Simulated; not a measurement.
The relaxed structure here is a generated cell of Pb: the first start was made by placing the elements on the sites of a structure type, and the end was not matched to a known phase here, so it may be hypothetical. Known forms of Pb include space group No. 225.

A relaxed structure of Pb. Computed with r2SCAN (plane waves to 500 eV, PAW, scalar-relativistic).

```xyz
1
Lattice="3.2138 0.0000 0.0000 0.0000 3.2138 0.0000 0.0000 0.0000 3.2138" Properties=species:S:1:pos:R:3 pbc="T T T"
Pb     0.0000     0.0000     0.0000
```

Question: Find the space group and the Wyckoff positions (tolerance 0.01 Å).

Answer: Space group Pm-3m (No. 221); a = b = c = 3.2138 Å, α = β = γ = 90.00°

```tsv
atom	site	symmetry	x	y	z
Pb	1a	m-3m	0.0000	0.0000	0.0000
```

This is the simple cubic type.

Question: Give the shortest distances between elements (the closest pairs, up to four, under 3.6 Å).

Answer: Pb–Pb 3.21 Å.

* **Volume per atom**: 33.19 Å³
* **Band gap**: zero (metallic)
* **Density of states at the Fermi level**: about 0.56 states/eV/atom (0.05 eV Fermi–Dirac broadening, 14×14×14 k-mesh)

No spin polarisation in the result.

The run could not lose the symmetry of its start: the end is stationary, and may be a saddle point rather than a minimum.
